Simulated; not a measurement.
TiN (rock salt, Fm-3m) at seven volumes, plane-wave PAW PBE, scaled uniformly. One row is withheld.

```tsv
V (Å³/atom)	P (GPa)
8.710	?
8.998	19.56
9.285	9.01
9.572	0.01
9.859	-7.68
10.146	-14.24
10.433	-19.84
```

Q: Fit the shown pressures and predict the withheld one.

A: P = (3/2)B₀(x^(7/2) − x^(5/2))[1 + (3/4)(B′ − 4)(x − 1)] with x = (V₀/V)^(2/3). Least squares on the six rows gives V₀ = 9.572 Å³/atom, B₀ = 277 GPa, B′ = 4.28. At V = 8.710, x = 1.0649 and P = 32.01 GPa. The run itself gave 31.93 GPa.

Symmetry was held in the PBE relaxation. No spin polarisation was allowed.

Potentials: the earlier of the program's two PAW sets.
